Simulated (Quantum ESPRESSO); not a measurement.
# Quadrupole interaction in BaCa2Mg(SiO4)2

```xyz
14
Lattice="5.4847 0.0000 0.0000 -2.7423 4.7499 0.0000 0.0000 0.0000 6.8972" Properties=species:S:1:pos:R:3 pbc="T T T"
Ba     0.0000     0.0000     3.4486
Ca     0.0000     3.1666     5.7821
Ca     2.7423     1.5833     1.1151
Mg     0.0000     0.0000     0.0000
Si     0.0000     3.1666     1.8779
Si     2.7423     1.5833     5.0193
O      0.0000     3.1666     3.5005
O      2.7423     1.5833     3.3967
O      1.1214     4.1944     1.2129
O      1.6209     0.5555     5.6843
O     -1.4508     3.6239     1.2129
O      4.1931     1.1260     5.6843
O      0.3294     1.6815     1.2129
O      2.4130     3.0684     5.6843
```
The cell comes from the Materials Project (a computed structure). It is BaCa2Mg(SiO4)2 in P-3; whether this form has been observed was not checked. Stability against distortions was not tested. Forces on the atoms reach 0.24 eV/Å at this level.

Computed: field gradients by PBE PAW (JTH datasets; density from pw.x of a modified build of Quantum ESPRESSO, gradients reconstructed from it by a script), 22.5 Ha, k-mesh 5×5×4 through Γ.

| site | site symmetry | Vzz (a.u.) | η_Q | ∣C_Q∣ (MHz) |
|---|---|---|---|---|
| Ba (atom 1) | -3 | -1.100 | 0.00 | 63.3 (¹³⁷Ba) |
| Ca (atoms 2, 3) | 3 | -0.085 | 0.00 | 0.82 (⁴³Ca) |
| Mg (atom 4) | -3 | under 0.02 | – | under 0.94 (²⁵Mg) |
| Si (atoms 5, 6) | 3 | -0.245 | 0.00 | – |
| O1 (atoms 7, 8) | 3 | 0.493 | 0.00 | 2.96 (¹⁷O) |
| O2 (atoms 9, 10, 11, 12, 13, 14) | 1 | 0.463 | 0.09 | 2.79 (¹⁷O) |

Quadrupole moments taken as inputs (sizes, barn, from the tables of PySCF and pymatgen): ¹³⁷Ba 0.245, ⁴³Ca 0.0408, ²⁵Mg 0.199, ¹⁷O 0.0256.

Convention: |Vzz| is the largest principal value, η_Q = (Vxx − Vyy)/Vzz, |C_Q| = |eQVzz/h|. Cores are frozen. Against all-electron runs on small test molecules, this scheme's |Vzz| missed by −6 % on Si, −2 to +6 % on O. Ba, Ca had no test against all-electron runs. Spin–orbit coupling is left out, a limit on Ba.
